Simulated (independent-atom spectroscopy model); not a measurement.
**X-ray reflectivity of Cr / TaN / WS₂ / Pd / Al₂O₃**

Calculated: specular X-ray reflectivity by Parratt recursion with Névot-Croce roughness and Henke factors; no beam divergence or background; θ is the grazing angle of incidence, not 2θ. Photon energy 17479.3 eV; layers from the top.

```
layer  density (g/cm³)  thickness (nm)  roughness of its top (nm)
   Cr             6.52             2.6                       0.24
  TaN            12.21            1.97                        0.2
  WS₂             6.57              16                       0.56
   Pd            10.83            6.22                        0.3
Al₂O₃             3.95       substrate                       0.88
```

```
θ (°)  log₁₀ R
 0.07    -0.02
 0.09    -0.02
 0.11    -0.03
 0.13    -0.05
 0.15    -0.09
 0.17    -0.42
 0.19    -0.33
 0.21    -0.55
 0.23    -1.73
 0.25    -0.74
 0.27    -0.95
 0.29    -2.01
 0.31    -1.73
 0.33    -1.56
 0.35    -1.92
 0.37    -2.43
 0.39    -2.58
 0.41    -3.10
 0.43    -3.77
 0.45    -3.13
 0.47    -3.01
 0.49    -2.90
 0.51    -2.93
 0.53    -3.47
 0.55    -4.20
 0.57    -3.04
 0.59    -2.82
 0.61    -2.95
 0.63    -3.27
 0.65    -3.37
 0.67    -3.23
 0.69    -3.12
 0.71    -3.11
 0.73    -3.25
 0.75    -3.57
 0.77    -3.71
 0.79    -3.45
 0.81    -3.38
 0.83    -3.60
 0.85    -4.11
 0.87    -4.16
 0.89    -3.84
 0.91    -3.82
 0.93    -4.08
 0.95    -4.62
 0.97    -4.58
 0.99    -4.25
 1.01    -4.21
 1.03    -4.46
 1.05    -5.09
 1.07    -5.09
 1.09    -4.65
 1.11    -4.61
 1.13    -4.94
 1.15    -6.10
 1.17    -5.66
 1.19    -5.16
 1.21    -5.27
 1.23    -6.04
 1.25    -6.01
```

The reflectivity stays below one half from 0.17° on. Away from its ends the grid shows 12 minima deeper than 0.02 in log₁₀ R, and log₁₀ R is -6.0 at 1.25°. Above the critical angle this step would barely resolve the fastest fringes.
